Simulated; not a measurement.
# Ta3NbV4O20 — electric field gradients

The cell is a Materials Project structure (computed, not necessarily an observed phase).

Space group Pm (No. 6); a = 7.0711, b = 5.6282, c = 12.0610 Å, β = 90.08°.

| site | Wyckoff | site symmetry | x | y | z |
| --- | --- | --- | --- | --- | --- |
| Ta1 | 1a | m | 0.6578 | 0.0000 | 0.0572 |
| Ta2 | 1b | m | 0.1610 | 0.5000 | 0.4414 |
| Ta3 | 1b | m | 0.3432 | 0.5000 | 0.9426 |
| Nb | 1a | m | 0.8459 | 0.0000 | 0.5569 |
| V5 | 1a | m | 0.0323 | 0.0000 | 0.8452 |
| V6 | 1a | m | 0.4679 | 0.0000 | 0.3439 |
| V7 | 1b | m | 0.9677 | 0.5000 | 0.1555 |
| V8 | 1b | m | 0.5311 | 0.5000 | 0.6560 |
| O9 | 1a | m | 0.9742 | 0.0000 | 0.7035 |
| O10 | 1a | m | 0.5266 | 0.0000 | 0.2025 |
| O11 | 1b | m | 0.0266 | 0.5000 | 0.2971 |
| O12 | 1b | m | 0.4723 | 0.5000 | 0.7983 |
| O13 | 2c | 1 | 0.6584 | 0.2493 | 0.6257 |
| O14 | 2c | 1 | 0.8398 | 0.7518 | 0.1248 |
| O15 | 2c | 1 | 0.3396 | 0.7481 | 0.3747 |
| O16 | 2c | 1 | 0.1600 | 0.2518 | 0.8756 |
| O21 | 2c | 1 | 0.0003 | 0.2508 | 0.4995 |
| O22 | 2c | 1 | 0.4999 | 0.7501 | 0.0004 |
| O25 | 1a | m | 0.8244 | 0.0000 | 0.9241 |
| O26 | 1a | m | 0.6746 | 0.0000 | 0.4226 |
| O27 | 1b | m | 0.1752 | 0.5000 | 0.0761 |
| O28 | 1b | m | 0.3231 | 0.5000 | 0.5758 |

One atom of each set is listed.

The numbers come from a DFT calculation (r2SCAN, plane waves and PAW, scalar-relativistic, 500 eV cutoff, Γ-centred 3×4×2 k-points, Fermi–Dirac smearing 0.02 eV).

C_Q = eQV_zz/h, which is 24.18 MHz for Q = 1 b and V_zz = 10²¹ V/m²; η = (V_xx − V_yy)/V_zz.

181Ta: I = 7/2, Q = 3170 mb; Nb-93: I = 9/2, Q = -320.0 mb; V-51: I = 7/2, Q = -52.00 mb; ¹⁷O: I = 5/2, Q = -25.58 mb. Quadrupole moments are those of Pyykkö's year-2017 table.

```tsv
site	atoms	first shell	V_zz (10²¹ V/m²)	η	C_Q (MHz)
Ta1	1	6 O at 1.92–2.07 Å	2.24	0.95	172
Ta2	1	6 O at 1.94–2.05 Å	-0.89	0.02	-68.1
Ta3	1	6 O at 1.92–2.07 Å	-1.38	0.52	-106
Nb	1	6 O at 1.91–2.10 Å	1.21	0.61	-9.36
V5	1	4 O at 1.72–1.76 Å	-1.18	0.37	1.49
V6	1	4 O at 1.72–1.76 Å	-0.86	0.64	1.08
V7	1	4 O at 1.72–1.76 Å	-1.08	0.58	1.36
V8	1	4 O at 1.71–1.77 Å	-1.39	0.49	1.75
O9	1	1 V at 1.76 Å, 1 Nb at 1.99 Å, angle 166°	3.96	0.23	-2.45
O10	1	1 V at 1.76 Å, 1 Ta at 1.98 Å, angle 166°	4.05	0.17	-2.50
O11	1	1 V at 1.76 Å, 1 Ta at 1.98 Å, angle 165°	3.94	0.20	-2.44
O12	1	1 V at 1.77 Å, 1 Ta at 1.97 Å, angle 166°	4.03	0.28	-2.49
O13	2	1 V at 1.71 Å, 1 Nb at 2.10 Å, angle 165°	3.42	0.34	-2.11
O14	2	1 V at 1.72 Å, 1 Ta at 2.07 Å, angle 166°	3.63	0.20	-2.24
O15	2	1 V at 1.72 Å, 1 Ta at 2.05 Å, angle 166°	3.64	0.11	-2.25
O16	2	1 V at 1.72 Å, 1 Ta at 2.07 Å, angle 166°	3.60	0.22	-2.23
O21	2	1 Nb at 1.91 Å, 1 Ta at 1.94 Å, angle 179°	1.95	0.54	-1.20
O22	2	2 Ta at 1.92 Å, angle 180°	2.16	0.48	-1.34
O25	1	1 V at 1.75 Å, 1 Ta at 1.99 Å, angle 159°	3.73	0.42	-2.30
O26	1	1 V at 1.74 Å, 1 Nb at 2.02 Å, angle 160°	3.60	0.37	-2.22
O27	1	1 V at 1.75 Å, 1 Ta at 2.00 Å, angle 160°	3.76	0.40	-2.32
O28	1	1 V at 1.76 Å, 1 Ta at 1.98 Å, angle 159°	3.63	0.46	-2.25
```

At O9, O10, O11, O12, O21 and O22 and others V_zz points along the line of its two bonds (within 9°) in each case. At O13, O14, O15, O16 and O28 V_zz points along the shorter of its two bonds, to V (within 5°) in each case.

At this cell the r2SCAN pressure is -7 GPa, so with r2SCAN the cell would shrink if it were relaxed. The entry's cell may itself be off. The largest force is 1.0 eV/Å, so the atoms aren't at the calculated equilibrium and relaxing them would move these values. Without spin–orbit coupling the gradients at and beside Ta can be off by some per cent, at some sites by more. With these PAW files V_zz is typically within 2 to 3 % of all-electron values, but misses above 10 % occur on Ta. Where η is near 1 the sign of V_zz means little.

Hardware: 1 thread of Arm Neoverse N1 (aarch64; 60 cores open to the job, memory cap 3.0 GiB, no GPU), a shared host with a load of 0.9 a core. Wall time 9.9 min, CPU time 9.9 min, peak memory 1.9 GiB.
